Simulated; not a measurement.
A distorted cell of PbS (rock salt):

```
CELL_PARAMETERS angstrom
      0.00000     3.02942     3.02942
      3.02942     0.00000     3.02942
      3.02942     3.02942     0.00000
ATOMIC_POSITIONS crystal
  Pb 0.00000 0.00000 0.00000
  S  0.50000 0.50000 0.50000
```

Method: PBE (plane waves to 420 eV, PAW, scalar-relativistic). k mesh 10×10×10 (Γ-centred), Fermi-Dirac smearing 0.05 eV. Energies are smeared free energies. Stress and pressure are positive under compression. PbS was relaxed with its symmetry unable to fall. Spin-orbit coupling is left out, though Pb is heavy. The relaxation of PbS began in P3_121 and ended in this group.

### Question
Give the stress tensor in GPa and the pressure.

### Answer
```
  -1.24     0.00     0.00
   0.00    -1.24     0.00
   0.00     0.00    -1.24
```
The pressure, a third of the trace, is -1.24 GPa.

### Question
It is the relaxed cell scaled evenly to V/V₀ = 1.025, atoms relaxed where free. What is its energy relative to the relaxed cell?

### Answer
2.7 meV/atom.

(Under strain, the slope of the energy per volume gives the stress and its curvature an elastic modulus.)
